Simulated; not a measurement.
Al₂HgSe₄:
```
CELL_PARAMETERS angstrom
     -2.90468     2.90468     5.41126
      2.90468    -2.90468     5.41126
      2.90468     2.90468    -5.41126
ATOMIC_POSITIONS crystal
  Al 0.25000 0.75000 0.50000
  Al 0.50000 0.50000 0.00000
  Hg 0.00000 0.00000 0.00000
  Se 0.13158 0.59014 0.99708
  Se 0.40986 0.40694 0.54144
  Se 0.59306 0.13449 0.00292
  Se 0.86551 0.86842 0.45856
```

Relaxed with r²SCAN.

Question: Map the electron localisation function on the plane through (0.500, 0.500, 0.000) spanned by u = [1, 1, 0] and v = [1, -1, 0] in lattice vectors, from r²SCAN (plane waves, PAW).

Answer: x is the fraction of u, y of v (the angle between them is 90°; rows are the nearest grid lines); atoms in the plane: Al at (0.00, 0.00), Al at (0.50, 0.50), Hg at (0.00, 0.50), Hg at (0.50, 0.00), Se at (0.36, 0.27), Se at (0.86, 0.77), Se at (0.36, 0.73), Se at (0.86, 0.23).
```
|0002321000000012355775532100000001232000|
|0002211000000011245655432100001234678500|
|1012210000001222234555432000013567899951|
|7311100000135677532233321000257888899997|
|6310000001578888886322100001588875578986|
|5200000015888744688610000002689851147875|
|5200000026898511488720000002689851148875|
|3110000026898622588831000000378887788753|
|2222100004788878899931100000025788886322|
|4443210000367788999921211000001345422344|
|5554320000135678999501221000000122223455|
|7654321000000123440000232100000001234567|
|7654321000000123440000232100000001234567|
|5554320000135678999501221000000122223455|
|4443210000367788999921211000001345422344|
|2222100004788878899931100000025788886322|
|3110000026898622588831000000378887788753|
|5200000026898511488720000002689851148875|
|5200000015888744688610000002689851147875|
|6310000001578888886322100001588875578986|
|7311100000135677532233321000257888899997|
|1012210000001222234555432000013567899951|
|0002211000000011245655432100001234678500|
|0002321000000012355775532100000001232000|
```
Scale: ten equal steps from 0.008 (start of '0') to 0.896 (end of '9'), in the order '0123456789'; x runs from 0.000 to 1.00, y from 0.000 (bottom) to 1.00 (top).

The density is the valence pseudo-density with augmentation charge, so density and ELF within about 1 Å of a nucleus are not all-electron values.

Space group I-4. The first step of the workflow began from a Materials Project structure, measured or hypothetical; the Crystallography Open Database files this formula in space group No. 82, but the cells were not matched. Whether it is the stable phase at ambient conditions was not checked. The cell was relaxed with r²SCAN under the symmetry of its start; whether a distortion lowers the energy is not shown. Scalar-relativistic: spin–orbit coupling is off unless named, which matters more the heavier the elements.

Potentials: the later of the program's two PAW sets.
